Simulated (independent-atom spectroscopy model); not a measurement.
## X-ray reflectivity of LiF / InP

Model calculation of the specular X-ray reflectivity by Parratt recursion with Névot-Croce roughness and Henke factors; no beam divergence or background; θ is the grazing angle of incidence, not 2θ. Photon energy 8047.8 eV; layers from the top.

```tsv
layer	density (g/cm³)	thickness (nm)	roughness of its top (nm)
LiF	2.49	3.3	0.73
InP	4.81	substrate	0.69
```

| θ (°) | log₁₀ R |
| --- | --- |
| 0.1 | -0.01 |
| 0.15 | -0.02 |
| 0.2 | -0.04 |
| 0.25 | -0.08 |
| 0.3 | -0.36 |
| 0.35 | -1.12 |
| 0.4 | -1.63 |
| 0.45 | -2.06 |
| 0.5 | -2.47 |
| 0.55 | -2.89 |
| 0.6 | -3.34 |
| 0.65 | -3.91 |
| 0.7 | -4.77 |
| 0.75 | -6.13 |
| 0.8 | -4.78 |
| 0.85 | -4.41 |
| 0.9 | -4.24 |
| 0.95 | -4.16 |
| 1 | -4.14 |
| 1.05 | -4.14 |
| 1.1 | -4.18 |
| 1.15 | -4.23 |
| 1.2 | -4.30 |
| 1.25 | -4.38 |
| 1.3 | -4.48 |
| 1.35 | -4.59 |
| 1.4 | -4.71 |
| 1.45 | -4.84 |
| 1.5 | -4.99 |
| 1.55 | -5.15 |
| 1.6 | -5.32 |
| 1.65 | -5.51 |
| 1.7 | -5.72 |
| 1.75 | -5.95 |
| 1.8 | -6.21 |
| 1.85 | -6.51 |
| 1.9 | -6.87 |
| 1.95 | -7.32 |
| 2 | -7.96 |
| 2.05 | -8.90 |
| 2.1 | -8.36 |
| 2.15 | -7.93 |
| 2.2 | -7.72 |
| 2.25 | -7.62 |
| 2.3 | -7.58 |
| 2.35 | -7.58 |
| 2.4 | -7.62 |
| 2.45 | -7.68 |
| 2.5 | -7.75 |
| 2.55 | -7.85 |

The reflectivity stays below one half from 0.3° on. Away from its ends the grid shows 2 minima deeper than 0.02 in log₁₀ R, and log₁₀ R is -7.8 at 2.55°.
